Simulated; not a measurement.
According to HSE06 in a plane-wave PAW code, KF in the CsCl type structure (Pm-3m) relaxes to a = 3.220 Å. K has 8 nearest neighbours from 2.79 Å (cubic); F has 8 nearest neighbours from 2.79 Å (cubic).

It is gapped at this level: 8.60 eV (indirect). The valence maximum lies at M and the conduction minimum at Γ.

The bulk modulus is 366 kbar. Bader charges are K +0.88, F -0.88 e.

The workflow started from a Materials Project entry (that database holds measured and hypothetical structures alike); the Crystallography Open Database copy checked does not list it. It is not the phase usual at ambient conditions (space group No. 225). The HSE06 relaxation kept the symmetry of its start; whether a distortion lowers the energy is not shown. The hybrid was solved on a coarse mesh, the path and, where they were found, the r²SCAN edge points; its band edges are the extreme levels among these.

Potentials: the later of the program's two PAW sets.
